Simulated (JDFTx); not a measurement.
An input for JDFTx (a modified build) (Ba(021), CANDLE, water, 0.5 M NaF; bohr, hartree) and the course of its log:

```
lattice \
  9.5125222634 -4.7562611317 0.0000000000 \
  0.0000000000 15.1882341008 0.0000000000 \
  0.0000000000 0.0000000000 45.3534269910
coords-type Lattice
ion Ba 0.3603619939 0.2231056371 -0.1665559610 0
ion Ba 0.6524706862 0.7984813722 -0.1004113120 0
ion Ba 0.9459383702 0.3983367407 -0.0334704370 0
ion Ba 0.2523260552 0.9981921097 0.0334704370 0
ion Ba 0.5457937392 0.5980474782 0.1004113120 0
ion Ba 0.8379024314 0.1734232133 0.1665559610 0
ion-species pseudo/ba_pbe_v1.upf
elec-cutoff 20 100
elec-ex-corr gga-PBE
coulomb-interaction Slab 001
coulomb-truncation-embed 0 0 0
kpoint-folding 4 4 1
elec-smearing Fermi 0.01
elec-n-bands 42
electronic-scf nIterations 100 energyDiffThreshold 1e-08
fluid LinearPCM
pcm-variant CANDLE
fluid-solvent H2O
fluid-cation Na+ 0.5
fluid-anion F- 0.5
fluid-minimize nIterations 400 knormThreshold 1e-12
wavefunction read vac.wfns
elec-initial-eigenvals vac.eigenvals
dump-name f0.$VAR
dump End State Ecomponents EigStats BandEigs Forces ElecDensity IonicPositions Fillings Kpoints Dtot FluidDebug BoundCharge FluidDensity
```

```
[one cycle in 5 is shown, and the last three; fluid-solver lines are left out]
	FillingsUpdate:  mu: -0.081461577  nElectrons: 60.000000
SCF: Cycle:  0   F: -154.070846004115339   dF: -8.606e-05   |Residual|: 1.642e-02   |deigs|: 5.443e-04
	FillingsUpdate:  mu: -0.064908462  nElectrons: 60.000000
SCF: Cycle:  5   F: -154.080649032467164   dF: -7.098e-04   |Residual|: 4.283e-03   |deigs|: 2.297e-03
	FillingsUpdate:  mu: -0.076970795  nElectrons: 60.000000
SCF: Cycle: 10   F: -154.082847434041781   dF: +6.120e-04   |Residual|: 6.948e-03   |deigs|: 2.124e-03
	FillingsUpdate:  mu: -0.072688756  nElectrons: 60.000000
SCF: Cycle: 15   F: -154.081889825120214   dF: -9.263e-04   |Residual|: 5.544e-03   |deigs|: 2.969e-03
	FillingsUpdate:  mu: -0.069527260  nElectrons: 60.000000
SCF: Cycle: 20   F: -154.079939336969176   dF: -3.682e-03   |Residual|: 8.380e-03   |deigs|: 8.182e-04
	FillingsUpdate:  mu: -0.085849987  nElectrons: 60.000000
SCF: Cycle: 25   F: -154.083536281500102   dF: +5.354e-05   |Residual|: 1.117e-02   |deigs|: 8.186e-05
	FillingsUpdate:  mu: -0.071126616  nElectrons: 60.000000
SCF: Cycle: 30   F: -154.078635742283012   dF: +3.601e-03   |Residual|: 1.091e-02   |deigs|: 6.953e-03
	FillingsUpdate:  mu: -0.090182666  nElectrons: 60.000000
SCF: Cycle: 35   F: -154.085962695158628   dF: -4.963e-04   |Residual|: 1.884e-02   |deigs|: 6.968e-04
	FillingsUpdate:  mu: -0.089883273  nElectrons: 60.000000
SCF: Cycle: 40   F: -154.086724971511188   dF: -1.796e-03   |Residual|: 1.528e-02   |deigs|: 1.317e-03
	FillingsUpdate:  mu: -0.074525871  nElectrons: 60.000000
SCF: Cycle: 45   F: -154.073889929735486   dF: +9.647e-04   |Residual|: 1.790e-02   |deigs|: 6.481e-04
	FillingsUpdate:  mu: -0.083218953  nElectrons: 60.000000
SCF: Cycle: 50   F: -154.083233723277857   dF: +4.544e-04   |Residual|: 6.175e-03   |deigs|: 3.019e-03
	FillingsUpdate:  mu: -0.092416624  nElectrons: 60.000000
SCF: Cycle: 55   F: -154.087035050255679   dF: -3.400e-03   |Residual|: 1.785e-02   |deigs|: 5.436e-03
	FillingsUpdate:  mu: -0.093470421  nElectrons: 60.000000
SCF: Cycle: 60   F: -154.089669552292804   dF: -1.447e-03   |Residual|: 2.420e-02   |deigs|: 1.075e-03
	FillingsUpdate:  mu: -0.096096904  nElectrons: 60.000000
SCF: Cycle: 65   F: -154.087696189722351   dF: -3.077e-03   |Residual|: 1.916e-02   |deigs|: 3.126e-03
	FillingsUpdate:  mu: -0.096268682  nElectrons: 60.000000
SCF: Cycle: 70   F: -154.087023309841271   dF: -2.911e-04   |Residual|: 1.930e-02   |deigs|: 3.598e-04
	FillingsUpdate:  mu: -0.091283343  nElectrons: 60.000000
SCF: Cycle: 75   F: -154.085181944402365   dF: -4.206e-04   |Residual|: 8.456e-03   |deigs|: 2.557e-03
	FillingsUpdate:  mu: -0.094718042  nElectrons: 60.000000
SCF: Cycle: 80   F: -154.088134939826091   dF: -4.532e-03   |Residual|: 1.323e-02   |deigs|: 9.325e-03
	FillingsUpdate:  mu: -0.096517874  nElectrons: 60.000000
SCF: Cycle: 85   F: -154.094004239051458   dF: -3.505e-03   |Residual|: 2.161e-02   |deigs|: 8.804e-04
	FillingsUpdate:  mu: -0.092832893  nElectrons: 60.000000
SCF: Cycle: 90   F: -154.112982972873084   dF: -4.674e-02   |Residual|: 3.131e-02   |deigs|: 1.228e-02
	FillingsUpdate:  mu: -0.086905499  nElectrons: 60.000000
SCF: Cycle: 95   F: -154.121365437080982   dF: -1.354e-02   |Residual|: 4.070e-02   |deigs|: 9.863e-03
	FillingsUpdate:  mu: -0.090663560  nElectrons: 60.000000
SCF: Cycle: 97   F: -154.123221184832857   dF: -6.076e-04   |Residual|: 4.242e-02   |deigs|: 2.719e-03
	FillingsUpdate:  mu: -0.091745796  nElectrons: 60.000000
SCF: Cycle: 98   F: -154.123273989944238   dF: -5.281e-05   |Residual|: 4.353e-02   |deigs|: 1.177e-03
	FillingsUpdate:  mu: -0.108786180  nElectrons: 60.000000
SCF: Cycle: 99   F: -154.092294908724455   dF: +3.098e-02   |Residual|: 4.532e-02   |deigs|: 1.999e-02
SCF: None of the convergence criteria satisfied after 100 iterations.
IonicMinimize: Iter:   0  F: -154.092294908724455  |grad|_K:  0.000e+00
IonicMinimize: Converged (|grad|_K<1.000000e-04).
```

This run gave no converged result. The electronic loop ended without meeting its threshold, so the last energy, levels and forces aren't results.
